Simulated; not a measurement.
**LiBH and its competing phases**

The calculation used an electronic-structure code, DFT PBE, scalar-relativistic, plane waves, PAW. Settings: cutoff 420 eV, Γ-centred meshes spaced at most about 0.3 Å⁻¹, and about 0.25 Å⁻¹ or finer for metals (2π included), Gaussian smearing. No spin polarisation.

Formation energies are uncorrected and refer to the elements' standard structures at the same level (H₂ as a molecule).

All energies are static (0 K, no zero-point motion). With hydrogen, zero-point motion can shift formation energies by some tens of meV/atom.

The competitors are the elements and 6 reference phases of this chemical system (from databases or known types: B5H9, BH3, LiB, LiB3, LiBH4, LiH), relaxed at the same level; some compounds that the Crystallography Open Database lists (B3H4, B3H5, LiB5H5, LiB6H6) aren't among them, so the margin is a lower bound.

The candidate was reached from: a relaxed cell, shaken at random and relaxed again. This is a two-dimensional sheet: the third axis spans vacuum and isn't periodic.

```cif
data_structure
_symmetry_space_group_name_H-M 'P 1'
_symmetry_Int_Tables_number 1
_cell_length_a 4.5771
_cell_length_b 2.3731
_cell_length_c 33.6816
_cell_angle_alpha 90.000
_cell_angle_beta 90.000
_cell_angle_gamma 141.027
_cell_volume 230.10
loop_
_atom_site_label
_atom_site_type_symbol
_atom_site_fract_x
_atom_site_fract_y
_atom_site_fract_z
_atom_site_occupancy
Li1 Li 0.56048 0.04992 0.18808 1
Li2 Li 0.08468 0.33512 0.25628 1
B1 B 0.47815 0.42501 0.32024 1
B2 B 0.90777 0.56982 0.32136 1
H1 H 0.97886 0.17701 0.17460 1
H2 H 0.49006 0.44311 0.23473 1
```

Problem. Is it stable, and against what?

Solution. Not stable. Its formation energy is 0.144 eV/atom. The lowest competing mixture at this composition is this:

```
phase       space group             source  share of atoms  ΔE_f (eV/atom)
 LiB3  P4/mbm (No. 127)  Materials Project          0.4000          -0.243
  LiH   Fm-3m (No. 225)      textbook type          0.4000          -0.417
LiBH4     Pnma (No. 62)  Materials Project          0.2000          -0.338
```

The mixture lies at -0.332 eV/atom, and the candidate lies at least 0.48 eV/atom above it. The rivals are bulk phases, so the margin includes the cost of making a free sheet. It holds B–B nets (shortest 1.64 Å).
